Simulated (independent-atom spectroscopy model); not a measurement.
## Electron backscattering and penetration of HfSn₂

Material: HfSn₂, density 10.352 g/cm³ (from a DFT-relaxed cell). Monte Carlo simulation with 6000 electron tracks, free-atom Dirac elastic cross sections and the Joy-Luo stopping power; no straggling, secondaries or channelling.

Input settings:

```yaml
task: "sem"
elements: ["Hf", "Sn"]
counts: [1, 2]
density: 10.352   # g/cm^3
beam_energy: [10, 15, 30]   # keV
tilt: 70   # deg
```

Beam tilt 70° from the normal.

```
beam (keV)  backscatter coefficient  mean exit energy / beam energy  depth holding 99 % of tracks (nm)  median deposition depth (nm)  radius holding 90 % of exits (nm)
        10                     0.66                            0.84                                280                            69                                150
        15                     0.66                            0.84                                530                           130                                290
        30                     0.68                            0.85                               1600                           410                                860
```

Run: 1.2 s of CPU time on 1 thread of Intel(R) Xeon(R) Processor @ 2.60GHz (shared host), peak memory 0.87 GiB.
